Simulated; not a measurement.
## Molecular dynamics of ThGa₂ in the AlB2-type structure

Method: PBE, scalar-relativistic; no spin polarisation; PAW, 420 eV, Γ-centred 2×2×2 mesh, 0.05 eV Gaussian smearing. The datasets are the program's generated set soft_2.

The start was a prototype's sites filled with these elements; the Crystallography Open Database holds the compound in this structure.

A 2×2×2 supercell of the crystal, at a volume where it isn’t at zero pressure (24 atoms) starts from its ideal positions with Maxwell–Boltzmann velocities for 900 K; NVT with a Langevin thermostat, time step 3.0 fs.

```yaml
crystal:
  lattice:
    - [8.5637126964, 0.0, 0.0]
    - [-4.2818563482, 7.4163927458, 0.0]
    - [0.0, 0.0, 8.4603723658]
  atoms:
    - { symbol: Th, position: [0.0, 0.0, 0.0] }
    - { symbol: Ga, position: [0.1666666667, 0.3333333333, 0.25] }
    - { symbol: Ga, position: [0.3333333333, 0.1666666667, 0.25] }
    - { symbol: Th, position: [0.0, 0.0, 0.5] }
    - { symbol: Ga, position: [0.1666666667, 0.3333333333, 0.75] }
    - { symbol: Ga, position: [0.3333333333, 0.1666666667, 0.75] }
    - { symbol: Th, position: [0.0, 0.5, 0.0] }
    - { symbol: Ga, position: [0.1666666667, 0.8333333333, 0.25] }
    - { symbol: Ga, position: [0.3333333333, 0.6666666667, 0.25] }
    - { symbol: Th, position: [0.0, 0.5, 0.5] }
    - { symbol: Ga, position: [0.1666666667, 0.8333333333, 0.75] }
    - { symbol: Ga, position: [0.3333333333, 0.6666666667, 0.75] }
    - { symbol: Th, position: [0.5, 0.0, 0.0] }
    - { symbol: Ga, position: [0.6666666667, 0.3333333333, 0.25] }
    - { symbol: Ga, position: [0.8333333333, 0.1666666667, 0.25] }
    - { symbol: Th, position: [0.5, 0.0, 0.5] }
    - { symbol: Ga, position: [0.6666666667, 0.3333333333, 0.75] }
    - { symbol: Ga, position: [0.8333333333, 0.1666666667, 0.75] }
    - { symbol: Th, position: [0.5, 0.5, 0.0] }
    - { symbol: Ga, position: [0.6666666667, 0.8333333333, 0.25] }
    - { symbol: Ga, position: [0.8333333333, 0.6666666667, 0.25] }
    - { symbol: Th, position: [0.5, 0.5, 0.5] }
    - { symbol: Ga, position: [0.6666666667, 0.8333333333, 0.75] }
    - { symbol: Ga, position: [0.8333333333, 0.6666666667, 0.75] }
basis:
  ecutwfc: 420
  ecutrho_ratio: 4
kpoints:
  mp_grid: { grid: [2, 2, 2] }
hamiltonian:
  xc: pbe
scf:
  occupations: { method: gaussian, width: 0.05 }
output:
  forces: true
  stress: true
  eigenvalues: true
md:
  timestep: 3.0
  n_steps: 30
  ensemble: nvt_langevin
  temperature: 900
  initial_velocities: maxwell_boltzmann
  seed: 661631
```

Launched as:
```sh
dft run input.yaml --threads 8 --pin off --max-ram 12288MiB --backend cpu --events-out ev --progress --plain --runs-dir out
```

How do temperature, potential energy and pressure develop over the first steps?

Kinetic energy flows into the lattice: the temperature goes from 862 K to a minimum of 454 K at 42 fs and stands at 498 K after 90 fs, with the potential energy 107 meV/atom over the start. Starting from the bottom of their wells, the modes swing together and trade kinetic for potential energy, and the thermostat adds or takes energy besides: kinetic plus potential energy has changed by 60 meV/atom at the last step. On so few atoms its random kicks make the temperature jump from step to step. The run is far too short for thermal averages. The temperature counts 3N degrees of freedom, and the pressure holds the kinetic part.

```tsv
t (fs)	T (K)	E_pot − E_pot(0) (meV/atom)	P (GPa)	rms shift (Å)
0.0	862	0.0	1.39	0.000
9.0	800	7.2	1.48	0.042
18.0	777	26.6	1.80	0.082
27.0	693	49.4	2.12	0.116
36.0	530	67.1	2.33	0.144
45.0	460	74.6	2.44	0.164
54.0	587	75.5	2.55	0.180
63.0	635	78.5	2.65	0.195
72.0	522	87.5	2.77	0.205
81.0	558	97.1	3.00	0.212
90.0	498	106.8	3.16	0.219
```

Positions (Å) and forces (eV/Å) at t = 72.0 fs:

```xyz
24
Lattice="8.564 0.000 0.000 -4.282 7.416 0.000 0.000 0.000 8.460" Properties=species:S:1:pos:R:3:forces:R:3 pbc="T T T"
Th    0.038    0.145   -0.074   -0.730   -0.667    0.415
Ga   -0.191    2.636    2.214    0.544   -0.645    0.118
Ga    1.946    1.313    2.169   -0.191   -0.363   -0.165
Th    0.031   -0.011    4.290   -0.406   -0.225   -0.718
Ga    0.101    2.392    6.258   -0.519    0.153   -0.091
Ga    2.235    1.057    6.440   -0.023    0.180   -0.525
Th   -1.890    3.705   -0.102   -2.048   -0.513    0.753
Ga   -2.304    6.266    1.876    0.957   -0.619    0.470
Ga    0.106    5.027    1.834   -0.680   -0.018    0.760
Th   -2.354    3.684    4.278    0.887   -0.200   -0.847
Ga   -2.222    5.952    6.205    0.754    0.941    0.111
Ga    0.082    4.879    6.613   -0.590    0.220   -1.300
Th    4.257   -0.019   -0.013    0.103    0.288    0.140
Ga    4.088    2.361    2.154    1.197    0.307   -0.446
Ga    6.356    1.176    2.091    0.220    0.108   -0.157
Th    4.279   -0.027    4.038   -0.176   -0.291    1.092
Ga    4.290    2.504    6.377   -0.175   -0.183    0.050
Ga    6.347    1.210    6.283    0.563    0.167    0.008
Th    2.150    3.595   -0.115    0.039    0.001    1.151
Ga    2.306    6.044    2.022   -0.709    0.906    0.229
Ga    4.294    4.813    2.058    0.601   -0.129   -0.009
Th    2.243    3.594    4.298   -0.641    0.681   -0.370
Ga    2.051    6.184    6.444   -0.019    0.580   -0.513
Ga    4.098    5.031    6.447    1.042   -0.679   -0.158
```

Cost: 3.4 min on 8 threads of Intel(R) Xeon(R) Platinum 8488C (Sapphire Rapids), with other jobs on the host, peak memory 4.2 GiB.

No spin–orbit coupling, a notable omission for heavy elements. The k-mesh is coarse, so small energy differences aren't converged.
